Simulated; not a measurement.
## A trial form of V2MoS4

The calculation used an electronic-structure code, DFT PBE, scalar-relativistic, plane waves, PAW. Cutoff 420 eV, Gaussian smearing, Γ-centred meshes. Cell and atoms relax first on a coarse mesh and then on a finer one. In between, the cell is made exact in the group found at 0.06 Å. In metals the finer mesh still leaves noise of several meV/atom or more. The steps can't lower the symmetry of their start. Collinear spin, starting moments V 2.0 (×2); Mo 1.0 μB.

Recipe of this trial structure of V2MoS4: random cell by space group and Wyckoff sites (P4mm, No. 99). Lengths were set from tabulated atomic sizes, so they are only a guess.

```
V Mo S
1.0
     5.26347    0.00000    0.00000
     0.00000    5.26347    0.00000
     0.00000    0.00000    5.07418
V Mo S
2 1 4
Direct
  0.00000 0.00000 0.85625
  0.00000 0.00000 0.26287
  0.50000 0.50000 0.73775
  0.81859 0.81859 0.58868
  0.18141 0.18141 0.58868
  0.18141 0.81859 0.58868
  0.81859 0.18141 0.58868
```

Formation energies are uncorrected and refer to the elements' standard structures at the same level.

Q: Describe the relaxed structure.

A: The symmetry goes from P4mm (No. 99) to P4/mmm (No. 123). The volume per atom grows by 22.9 %, from 20.1 to 24.7 Å³. The shortest distance goes from 1.91 Å (S–S) to 1.88 Å (V–V). The energy falls by about 2.2 eV/atom (the start's value is from the coarse mesh). The end is written in a standard setting, so origin, axes and order of atoms can differ from the start's. Conventional cell: a = 6.301 Å, c = 4.352 Å. Around V lie 1 V at 1.88 Å, 4 S at 2.42 Å and 1 V at 2.48 Å; around Mo lie 4 S at 2.37 Å; S is surrounded by 1 Mo at 2.37 Å and 2 V at 2.42 Å.

```yaml
crystal:
  lattice:
    - [6.30126, 0.00000, 0.00000]
    - [0.00000, 6.30126, 0.00000]
    - [0.00000, 0.00000, 4.35236]
  atoms:
    - { symbol: V, position: [0.00000, 0.00000, 0.78449] }
    - { symbol: V, position: [0.00000, 0.00000, 0.21551] }
    - { symbol: Mo, position: [0.50000, 0.50000, 0.50000] }
    - { symbol: S, position: [0.76610, 0.76610, 0.50000] }
    - { symbol: S, position: [0.23390, 0.23390, 0.50000] }
    - { symbol: S, position: [0.23390, 0.76610, 0.50000] }
    - { symbol: S, position: [0.76610, 0.23390, 0.50000] }
```

Q: Give its energy and gap.

A: The formation energy is +0.20 eV/atom. The gap on the 6×6×10 mesh of the 7-atom cell is 0 eV (a metal), the net moment per atom is 0.48 μB and the moment by site is V 0.2 (×2); Mo 1.7 μB.

It can't be a ground state, since the elements alone are lower.

The last run used collinear spin and Gaussian smearing of 0.10 eV. No Hubbard U is applied to the 3d shell of V. The reference form of S is held partly by dispersion forces, which this level lacks. The magnetic state reached may not be the lowest. Symmetry constrained the relaxation, so the result can be a saddle point. In all, the 3 runs took 16 min on 1 thread of Intel(R) Xeon(R) Processor @ 2.70GHz, with other jobs on the host. Site moments count only spheres around the atoms; the net moment includes the space between them.
